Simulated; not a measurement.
LuBi2ClO4: reading a single point

```
Cl Bi O Lu
1.0
     3.82851    0.00000    0.00000
     0.00000    3.82851    0.00000
     0.00000    0.00000    8.85715
Cl Bi O Lu
1 2 4 1
Direct
  0.00000 0.00000 0.50000
  0.50000 0.50000 0.71970
  0.50000 0.50000 0.28030
  0.50000 0.00000 0.84900
  0.00000 0.50000 0.84900
  0.50000 0.00000 0.15100
  0.00000 0.50000 0.15100
  0.00000 0.00000 0.00000
```

The numbers come from plane-wave PAW DFT: r2SCAN, no spin polarisation, 500 eV, 7×7×3 Γ-centred k points, gaussian occupations (width 0.017 eV). Nothing was relaxed.

Task: Is the cell too large or too small?

Result: The pressure is -0.2 GPa (compression positive), so with the atoms held at these fractions the cell is close to zero pressure.

Task: How is the charge shared?

Result: Bader charges in e: Lu +2.27, Bi +1.87, Cl -0.78, O -1.31. In the mean Lu gives up most and O takes most.

Task: What is the character of the valence top and the conduction bottom?

Result: Within 0.7 eV of the edges, the states project mainly on O p (69 %) below the gap and on Bi p (67 %) above it.

Task: Metal or insulator? Give the gap.

Result: The gap is 1.69 eV, indirect (the least direct gap found is 1.98 eV).

Origin: a known structure type with other elements, at an estimated volume, so it need not be a known compound. Caveats: no spin-orbit coupling, which can shift this gap by tenths of an eV.

Timing: the run behind this (8 atoms in its input) took 58 s (wall time) on one thread (processor not recorded). The program was a development build.
